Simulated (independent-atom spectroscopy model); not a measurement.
Simulated for a thin foil from relativistic binary-encounter-Bethe cross sections with tabulated yields, Coster-Kronig feeding and branching; no absorption or detector response. Only a fixed set of main lines is modelled (Kα, Kβ; from Sc Lℓ, Lη, Lα, Lβ1-4,6,15, Lγ1-3; from Gd Mα and Mβ, which are rough), and Siegbahn partners within 80 eV are merged at their weighted mean. Lines under 0.5 % are left out. Conditions: 300 keV beam, spectrum up to 40 keV.

Task: Every element of the compound shows at least one peak. Which elements are present, and in what ratio?

| energy (keV) | relative intensity |
| --- | --- |
| 0.811 | 3.1 |
| 0.831 | 0.72 |
| 0.929 | 49.5 |
| 0.949 | 12.7 |
| 1.023 | 2.5 |
| 3.045 | 3.7 |
| 3.272 | 1.2 |
| 3.443 | 100.0 |
| 3.663 | 42.4 |
| 3.734 | 17.7 |
| 3.792 | 0.76 |
| 3.905 | 11.8 |
| 4.132 | 5.1 |
| 4.376 | 3.5 |
| 5.177 | 2.0 |
| 5.817 | 0.60 |
| 5.843 | 49.9 |
| 6.438 | 3.3 |
| 6.457 | 22.3 |
| 6.571 | 4.8 |
| 6.844 | 8.3 |
| 7.484 | 3.8 |
| 7.784 | 2.0 |
| 8.041 | 50.1 |
| 8.905 | 6.7 |
| 25.044 | 11.6 |
| 25.271 | 21.7 |
| 28.471 | 6.1 |
| 29.111 | 1.1 |

In this model the signal per atom, relative to the largest, is 1.00 for the peak at 8.041, 0.997 for the peak at 3.443, 0.996 for the peak at 5.843.

Result: EuCuSn₂. Assignments: 0.811 Cu Lℓ, 0.831 Cu Lη, 0.929 Cu Lα1,2, 0.949 Cu Lβ1, 1.023 Cu Lβ3,4, 3.045 Sn Lℓ, 3.272 Sn Lη, 3.443 Sn Lα1,2, 3.663 Sn Lβ1, 3.734 Sn Lβ3,4, 3.792 Sn Lβ6, 3.905 Sn Lβ2,15, 4.132 Sn Lγ1, 4.376 Sn Lγ2,3, 5.177 Eu Lℓ, 5.817 Eu Lη, 5.843 Eu Lα1,2, 6.438 Eu Lβ4, 6.457 Eu Lβ1, 6.571 Eu Lβ3, 6.844 Eu Lβ2,15, 7.484 Eu Lγ1, 7.784 Eu Lγ2,3, 8.041 Cu Kα1,2, 8.905 Cu Kβ1,3, 25.044 Sn Kα2, 25.271 Sn Kα1, 28.471 Sn Kβ1,3, 29.111 Sn Kβ2. Intensity over signal per atom gives Cu 50.1/1.00 ≈ 50, Sn 100.0/0.997 ≈ 100, Eu 49.9/0.996 ≈ 50, in the ratio 1 : 2 : 1.
